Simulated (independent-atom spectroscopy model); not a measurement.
Simulated ion backscattering from a thin film (Rutherford cross sections with L'Ecuyer screening, mean atomic weights, no energy loss or resonances); ideal resolution, and atoms about as light as the ion give no peak. Conditions: 2 MeV ⁴He ions, scattering angle 160°.

Question: Which composition gives this spectrum?

| energy (keV) | relative intensity |
| --- | --- |
| 1615 | 45.8 |
| 1728 | 94.6 |
| 1820 | 100.0 |

In this model the signal per atom, relative to the largest, is 0.229 for the peak at 1615, 0.473 for the peak at 1728, 1.00 for the peak at 1820.

A. HoGe₂Pd
B. HoGePd
C. HoGe₂Pd₂
D. HoGePd₂

Answer: C. Assignments: 1615 Ge, 1728 Pd, 1820 Ho. Intensity over signal per atom gives Ge 45.8/0.229 ≈ 200, Pd 94.6/0.473 ≈ 200, Ho 100.0/1.00 ≈ 100, in the ratio 2 : 2 : 1.
